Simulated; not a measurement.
**CdF3: balancing the decomposition**

These are results of an electronic-structure code, DFT PBE, scalar-relativistic, plane waves, PAW, not measurements. All cells share a 420 eV cutoff and Γ-centred k meshes spaced at most about 0.3 Å⁻¹ (about 0.25 or finer for metals, 2π included). Spin is collinear in cells that carry moments; the others ran without spin or lost their moments.

Energies over the elements count from the elements' standard structures at the same level (F₂ as a molecule), with no fitted energy shifts.

These are static total energies at zero pressure. Another magnetic order may lie lower.

A trial structure of CdF3 (reached from: NbOs3 type (Pm-3m) distorted into a subgroup; relaxed: space group P-4m2 (No. 115), a = 3.566 Å, c = 3.847 Å) has a formation energy of -1.268 eV/atom. At its composition the lowest mixture among the elements and 1 reference phase computed alike (others may be missing) consists of these:

| phase | source | ΔE_f (eV/atom) |
| --- | --- | --- |
| F2 (gas) | element | 0.000 |
| CdF2 (Fm-3m) | Materials Project | -2.177 |

Q: Write the balanced decomposition and find its energy per atom, per formula unit and per mole of formula units.

A: Balancing Cd and F gives 2 CdF3 → F2 + 2 CdF2. The left side holds 8 atoms, and the products take 2/8 (F2) and 6/8 (CdF2) of them. The mixture therefore lies at 2/8 × (0.000) + 6/8 × (-2.177) = -1.633 eV/atom. The reaction energy is -1.633 − (-1.268) = -0.365 eV/atom. Times 4 atoms that is -1.460 eV per CdF3, and times 96.485 it is -141 kJ per mole of CdF3. Decomposition is downhill, so the trial structure is unstable against this mixture. Entropy of the gas would favour the products further at finite temperature.
